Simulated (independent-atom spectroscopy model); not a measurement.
Calculated: angle-resolved photoelectron peak ratio of a uniform film on a substrate, with effective attenuation lengths from TPP-2M inelastic mean free paths (nominal band gaps) corrected for elastic scattering by the single-scattering albedo, Dirac-Hartree-Slater cross sections, magic-angle geometry in the dipole approximation. Angles are from the surface normal. Film W (18.14 g/cm³) on Si (2.33 g/cm³), photon energy 1486.7 eV, peaks W 4d5/2 (film) and Si 2s (substrate).

Attenuation lengths: 1.32 nm for the film peak in the film, 1.40 nm for the substrate peak in the film and 2.75 nm in the substrate.

Question: The model is R = R∞·[1 − exp(−d/(L_f cos θ))]/exp(−d/(L_s cos θ)), with L_f and L_s the lengths of the film and substrate peaks in the film, and R∞ = 5.746 the ratio of the two bulk signals. How thick is the film?

```csv
emission angle (°),film/substrate ratio
0,10.3
10,10.5
20,11.3
30,12.9
40,16.0
45,18.5
50,22.1
55,27.9
```

Answer: d = 1.4 nm. At normal emission 1 − exp(−d/L_f) = 0.654 and exp(−d/L_s) = 0.367, which gives R ≈ 10.3.
